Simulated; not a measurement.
W$_{3}$N$_{4}$, in the lowest among the structures calculated here: Pm-3m (No. 221), cP7; a = b = c = 4.179 Å, α = β = γ = 90.00°; N 1b (0.500, 0.500, 0.500); N 3d (0.000, 0.000, 0.500); W 3c (0.000, 0.500, 0.500). All values below come from PBEsol (plane waves to 420 eV, PAW, scalar-relativistic). Element references, the lowest calculated here: W (Im-3m), N (Pa-3); gases are represented by their molecular solids.

**Question.** Give the formation energy of this Pm-3m form of W3N4 from the elements at the level PBEsol.

**Answer.** -0.23 eV/atom.

Static energies, no anion corrections, no zero-point energy. Values are rounded to 0.01 eV/atom. Spin-orbit coupling is missing from these energies, which matters for elements this heavy. The compounds carry no spin polarisation.
